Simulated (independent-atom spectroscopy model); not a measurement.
Simulated for a thin foil from relativistic binary-encounter-Bethe cross sections with tabulated yields, Coster-Kronig feeding and branching; no absorption or detector response. Only a fixed set of main lines is modelled (Kα, Kβ; from Sc Lℓ, Lη, Lα, Lβ1-4,6,15, Lγ1-3; from Gd Mα and Mβ, which are rough), and Siegbahn partners within 80 eV are merged at their weighted mean. Lines under 0.5 % are left out. Conditions: 200 keV beam, spectrum up to 20 keV.

Question: Every element of the compound shows at least one peak. Which elements are present, and in what ratio?

```csv
energy (keV),relative intensity
1.185,25.4
1.217,10.1
1.740,79.7
1.836,2.2
2.253,3.8
2.382,1.1
2.558,100.0
2.683,36.2
2.755,8.3
2.763,0.68
2.836,5.5
2.965,2.0
3.181,1.4
5.362,1.8
6.050,0.53
6.054,43.9
6.687,3.8
6.713,19.7
6.832,5.4
7.102,7.5
7.790,3.5
8.098,2.2
19.150,13.5
19.279,25.6
```

In this model the signal per atom, relative to the largest, is 0.879 for the peak at 6.054, 0.797 for the peak at 1.740, 1.00 for the peak at 2.558.

Answer: GdSi₂Ru₂. Assignments: 1.185 Gd Mα1,2, 1.217 Gd Mβ, 1.740 Si Kα1,2, 1.836 Si Kβ1,3, 2.253 Ru Lℓ, 2.382 Ru Lη, 2.558 Ru Lα1,2, 2.683 Ru Lβ1, 2.755 Ru Lβ3,4, 2.763 Ru Lβ6, 2.836 Ru Lβ2,15, 2.965 Ru Lγ1, 3.181 Ru Lγ2,3, 5.362 Gd Lℓ, 6.050 Gd Lη, 6.054 Gd Lα1,2, 6.687 Gd Lβ4, 6.713 Gd Lβ1, 6.832 Gd Lβ3, 7.102 Gd Lβ2,15, 7.790 Gd Lγ1, 8.098 Gd Lγ2,3, 19.150 Ru Kα2, 19.279 Ru Kα1. Intensity over signal per atom gives Gd 43.9/0.879 ≈ 50, Si 79.7/0.797 ≈ 100, Ru 100.0/1.00 ≈ 100, in the ratio 1 : 2 : 2.
